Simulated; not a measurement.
Input file for the program:

Input:
```yaml
crystal:
  lattice:
    - [-1.5417373539, 1.707589143, 4.3237678647]
    - [1.5417373539, -1.707589143, 4.3237678647]
    - [1.5417373539, 1.707589143, -4.3237678647]
  atoms:
    - { symbol: Ti, position: [0.0, 0.0, 0.0] }
    - { symbol: Pd, position: [0.6577502803, 0.6577502803, 0.0] }
    - { symbol: Pd, position: [0.3422497197, 0.3422497197, 0.0] }
kpoints:
  mp_grid: { grid: [18, 18, 18] }
hamiltonian:
  xc: r2scan
  pseudopotentials: { kind: paw }
scf:
  occupations: { method: gaussian, width: 0.1 }
relax:
  f_tol: 0.01
  max_steps: 60
  cell: { stress_tol: 0.015 }
output: { eigenvalues: true }
```

Output (shortened):

```
basis.fft_grid_basis auto: the FFT boxes are laid along the combinations [[1, 0, 1], [0, 1, 1], [0, 0, 1]] of the cell's own vectors, 3.415, 3.083 and 4.898 Å …
Pseudopotential: Ti, paw, valence charge 12
Pseudopotential: Pd, paw, valence charge 18
Functional definition: r2SCAN
Crystal: 3 atoms, lattice volume = 45.532 Å³
Basis set: ecut = 500 eV, 1165 PW (Γ), FFT grids on a1+a3, a2+a3, a3, exchange–correlation on 100×96×144 points (64 copies of the dense FFT grid, shifted against one another)
Bands: 29, of which v1, the nominal top of the filled ones, is band 24 counted from 1 (23 counted from 0)
Symmetry: 8 space group operations
Space group: Immm (ITA 71), of the structure as read, at distance tolerance 3.6e-5 Å
k-points: 865 of 5832
SCF 1 converged in 9 iterations: F = -16477.840989 eV  dr2 = 1.01e-8
relax step   1: F+E_penalty+E_count = -16477.84098897 eV  Δ(F+E_penalty+E_count) = +0.000e0 eV  max|allowed force component| = 6.733e-4 eV/Å  Δτ_max = 0.0000 Å  P = +0.018 GPa  Ω = 45.532 Å³  (9 SCF iters, dr2 threshold 1.00e-7 eV, accepted)
Crystal: 3 atoms, lattice volume = 45.536 Å³
SCF 2 converged in 5 iterations: F = -16477.841030 eV  dr2 = 2.10e-8
relax step   2: F+E_penalty+E_count = -16477.84102964 eV  Δ(F+E_penalty+E_count) = -4.067e-5 eV  max|allowed force component| = 3.644e-3 eV/Å  Δτ_max = 0.0000 Å  P = -0.013 GPa  Ω = 45.536 Å³  energy of the carried Pulay correction = -3.658e-6 eV  (5 SCF …
Crystal: 3 atoms, lattice volume = 45.500 Å³
SCF 3 converged in 7 iterations: F = -16477.841098 eV  dr2 = 1.56e-9
relax step   3: F+E_penalty+E_count = -16477.84109770 eV  Δ(F+E_penalty+E_count) = -6.806e-5 eV  max|allowed force component| = 8.546e-3 eV/Å  Δτ_max = 0.0012 Å  P = +0.080 GPa  Ω = 45.500 Å³  energy of the carried Pulay correction = +5.024e-5 eV  (7 SCF …
Crystal: 3 atoms, lattice volume = 45.532 Å³
SCF 4 converged in 6 iterations: F = -16477.841063 eV  dr2 = 3.33e-9
relax step   4: F+E_penalty+E_count = -16477.84106349 eV  Δ(F+E_penalty+E_count) = +3.421e-5 eV  max|allowed force component| = 3.281e-3 eV/Å  Δτ_max = 0.0002 Å  P = -0.037 GPa  Ω = 45.532 Å³  energy of the carried Pulay correction = +4.470e-6 eV  (6 SCF …
Crystal: 3 atoms, lattice volume = 45.524 Å³
SCF 5 converged in 6 iterations: F = -16477.841078 eV  dr2 = 1.89e-9
relax step   5: F+E_penalty+E_count = -16477.84107773 eV  Δ(F+E_penalty+E_count) = -1.423e-5 eV  max|allowed force component| = 9.530e-4 eV/Å  Δτ_max = 0.0002 Å  P = +0.001 GPa  Ω = 45.524 Å³  energy of the carried Pulay correction = +1.647e-5 eV  (6 SCF …
Crystal: 3 atoms, lattice volume = 45.524 Å³
SCF 6 converged in 7 iterations: F = -16477.841061 eV  dr2 = 8.18e-13
relax step   6: F+E_penalty+E_count = -16477.84106056 eV  Δ(F+E_penalty+E_count) = +1.716e-5 eV  max|allowed force component| = 9.840e-4 eV/Å  Δτ_max = 0.0000 Å  P = +0.001 GPa  Ω = 45.524 Å³  stress off target by 4.97e-3 GPa  SCF on the basis re-selected at …
SCF converged after 7 iterations
Free energy (F): -16477.841061 eV
Harris-Foulkes:  -16477.841061 eV  (|F-HF|=3.64e-12)
Internal energy: -16477.834371 eV  (E = F + TS)
E sigma→0 (E₀):  -16477.837716 eV
Entropy (-TS):   -0.006689 eV (-2.230 meV/atom)
Fermi energy:    18.261896 eV
--- Per-component energies (eV) ---
  E_band       = -499.126703
  E_kinetic    = 1304.511501
  E_local      = -4482.400501  (includes V_loc(G=0)·N_el)
  E_nonlocal   = 438.409803
  E_hartree    = 1835.917420
  E_xc         = -415.570472
  E_vxc        = -601.986183  (∫ρ·V_xc dr)
  E_paw        = -8599.413004  (= ΣΔE_a)
  E_vpaw       = -873.746222  (= ΣTr[D̂ρ^β])
  E_aug_tail   = 0.000313  (compensation charges beyond the density's cutoff)
  E_vtau       = 44.249774  (kinetic-family band-sum trace: ∫τ·v_τ [+ j·A + Jᵃ·Aᵃ] dr)
  E_ewald      = -6558.131799
  E_core_change = -1.157630  (= ΣΔE_core)
  E_smearing   = -0.006689  (= −TS)
  E_closure    = 0.000000  (closes the sum)
  Σ components = -16477.841061   (vs F -16477.841061, Δ=0.00e0)
--- Forces (eV/Å), atoms counted from 1 ---
  atom   1  Ti     0.00000000     0.00000000     0.00000000
  atom   2  Pd     0.00000000     0.00000000    -0.00098400
  atom   3  Pd     0.00000000     0.00000000     0.00098400
  max |Σ_I F_I| component: 2.17e-19 eV/Å
--- Stress (GPa, compression-positive) ---
       -0.004973       0.000000       0.000000
        0.000000       0.004626       0.000000
        0.000000       0.000000       0.003251
  P = ⅓ Tr σ = 0.0010 GPa (0.010 kbar)
--- Band table (eV; the first three rows and the last of 865) ---
  k-point 0: bands = ["-68.7299", "-68.6878", "-41.5157", "-33.6943", "-33.6811", "-33.5977", "-33.5774", "-33.5222", "-33.4712", "-16.6891", "-16.6439", "-16.5878", "10.7655", "13.5851", "13.8169", "14.1789", "14.5506", "14.8501", "15.1353", "15.4384", …
  k-point 1: bands = ["-68.7293", "-68.6881", "-41.5150", "-33.6950", "-33.6805", "-33.5994", "-33.5779", "-33.5247", "-33.4706", "-16.6880", "-16.6457", "-16.5942", "10.8783", "13.6214", "13.8590", "14.1798", "14.5244", "14.8405", "15.1338", "15.3900", …
  k-point 2: bands = ["-68.7275", "-68.6890", "-41.5129", "-33.6968", "-33.6789", "-33.6038", "-33.5800", "-33.5317", "-33.4694", "-16.6849", "-16.6506", "-16.6126", "11.2044", "13.7261", "13.9834", "14.1854", "14.3957", "14.8526", "15.0971", "15.2334", …
  k-point 864: bands = ["-68.7185", "-68.6992", "-41.5168", "-33.6956", "-33.6108", "-33.5970", "-33.5669", "-33.5628", "-33.5090", "-16.6945", "-16.6429", "-16.5871", "12.7376", "12.8335", "12.8447", "13.2707", "14.3646", "14.9442", "15.3066", "15.3644", …
--- Relaxed structure (5 steps of the walk, 5 accepted, 1 SCFs on fresh bases) ---
  F+E_penalty+E_count = -16477.84106056 eV   max|allowed force component| = 9.840e-4 eV/Å   (the final SCF, on the basis selected at the relaxed cell)
  cell:  # Å, volume = 45.5236 Å³
    - [-1.5377771851389075, 1.7126323110704207, 4.321343414832989]
    - [1.5377771851389075, -1.7126323110704207, 4.321343414832989]
    - [1.5377771851389075, 1.7126323110704207, -4.321343414832989]
  atoms:
    - { symbol: Ti, position: [0.0, 0.0, 0.0] }
    - { symbol: Pd, position: [0.6578460323366028, 0.6578460323366028, 2.3404764613192087e-19] }
    - { symbol: Pd, position: [0.3421539676633971, 0.3421539676633971, 1.0127218164283712e-19] }
```

Cost: roughly 9 core-minutes on shared cores.

The workflow started from a Materials Project entry (that database holds measured and hypothetical structures alike); the Crystallography Open Database copy checked does not list it. Its standing as an ambient phase is unchecked. The r²SCAN relaxation kept the symmetry of its start; its stability against distortions is not shown here. No spin polarisation was allowed. Spin–orbit coupling is left out wherever it is not named.

Potentials: the later of the program's two PAW sets.

The program is a plane-wave DFT code.
